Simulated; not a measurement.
Data:

KNbO3 (cubic perovskite)

```
KNbO3
1.0
    3.99620     0.00000     0.00000
    0.00000     3.99620     0.00000
    0.00000     0.00000     3.99620
K Nb O
1 1 3
Direct
  0.00000   0.00000   0.00000
  0.50000   0.50000   0.50000
  0.00000   0.50000   0.50000
  0.50000   0.50000   0.00000
  0.50000   0.00000   0.50000
```

Scan: atom 3 (O, nearest neighbour Nb at 1.998 Å; its periodic images, 4.0 Å or more away, move with it) is displaced along Cartesian [110], direction (0.707, 0.707, 0.000) in Cartesian axes, by s. The other atoms stay.

These are r2SCAN (plane waves to 500 eV, PAW, scalar-relativistic) values and carry that method's errors. k mesh 7×7×7 (Γ-centred), Fermi-Dirac smearing 0.05 eV. E stands for the smeared free energy. KNbO3 is run without spin polarisation. KNbO3 was relaxed with its symmetry unable to fall. This is a high-temperature form of KNbO3. ΔE is measured from the undisplaced structure.

The scan covers s from -0.200 to 0.200 Å in 11 points.

Task: Is the energy the same for equal positive and negative displacements?

Result: Even: the same for both signs. With its periodic images moving along, the atom's site symmetry in this cell is 4/mmm.

Task: What force acts on the atom along the line at s = -0.200 Å?

Result: 1.41 eV/Å.

Task: What is the force constant k = d²E/ds² of this move at s = 0?

Result: 5.80 eV/Å².

(For displaced atoms, the force is minus the slope of the energy, and its curvature is a force constant, which sets phonon frequencies.)
